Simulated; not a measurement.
Total density of states per atom from DFT-PBE with PAW potentials, in 0.25 eV bins, energy from the valence-band maximum:

```csv
E (eV),states/eV/atom
-7.85,0.00
-7.60,0.00
-7.35,0.00
-7.10,0.00
-6.85,0.00
-6.60,0.00
-6.35,0.00
-6.10,0.00
-5.85,0.00
-5.60,0.00
-5.35,0.00
-5.10,0.00
-4.85,0.00
-4.60,0.00
-4.35,0.00
-4.10,0.00
-3.85,0.00
-3.60,0.00
-3.35,0.00
-3.10,0.00
-2.85,0.00
-2.60,0.00
-2.35,0.00
-2.10,0.00
-1.85,0.00
-1.60,0.00
-1.35,0.00
-1.10,0.00
-0.85,1.33
-0.60,2.43
-0.35,6.03
-0.10,2.20
0.15,0.00
0.40,0.00
0.65,0.00
0.90,0.00
1.15,0.00
1.40,0.00
1.65,0.00
1.90,0.00
2.15,0.00
2.40,0.00
2.65,0.00
2.90,0.00
3.15,0.00
3.40,0.00
3.65,0.00
3.90,0.00
4.15,0.00
4.40,0.00
4.65,0.00
4.90,0.00
5.15,0.01
5.40,0.04
5.65,0.07
5.90,0.09
6.15,0.12
6.40,0.16
6.65,0.29
6.90,0.55
7.15,0.71
7.40,1.15
7.65,1.50
7.90,1.00
8.15,1.41
8.40,0.79
8.65,0.32
8.90,0.25
9.15,0.55
9.40,1.22
9.65,1.79
9.90,2.65
```

**Question.** Which compound is it?
A) PbSe, rock salt
B) KCl, rock salt
C) CuCl, zinc blende
D) InAs, rock salt

**Answer.** B, KCl, rock salt. Top 1 eV of the valence band: Cl 3p 96 %. Bottom 1 eV of the conduction band: K 4s 79 %, Cl 3s 14 %. Projections are on Löwdin-orthogonalised atomic valence shells; empty p or d shells of many metals are not among them.

Space group Fm-3m (rock salt). The cell was relaxed with PBE under the symmetry of its start.

Potentials: the later of the program's two PAW sets.
